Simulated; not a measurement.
A starting guess for Sb:

```xyz
2
Lattice="2.1727 1.2544 3.7478 -2.1727 1.2544 3.7478 0.0000 -2.5088 3.7478" Properties=species:S:1:pos:R:3 pbc="T T T"
Sb     0.0000     0.0000     2.6197
Sb     0.0000     0.0000     8.6236
```

Q: What pressure and largest force component does the unnamed program at the r²SCAN level (PAW) find here?

A: 0.9 GPa and 0.01 eV/Å.

Q: Cell and atoms are relaxed under the start's symmetry. What changes?

A: The volume grows by 3.0 % and the energy changes by -3 meV/atom; space group R-3m. Structure at the end of this first relaxation, on a coarse k-mesh:
```xyz
2
Lattice="2.1756 1.2561 3.8486 -2.1756 1.2561 3.8486 0.0000 -2.5121 3.8486" Properties=species:S:1:pos:R:3 pbc="T T T"
Sb     0.0000     0.0000     2.6702
Sb     0.0000     0.0000     8.8755
```

Symmetry was held in the r²SCAN relaxation. Scalar-relativistic: spin–orbit coupling is off unless named, which matters more the heavier the elements.

Potentials: the earlier of the program's two PAW sets. The files were generated under PBE; for other functionals the program regenerates the frozen cores, and for LDA and PBEsol the local potential too.
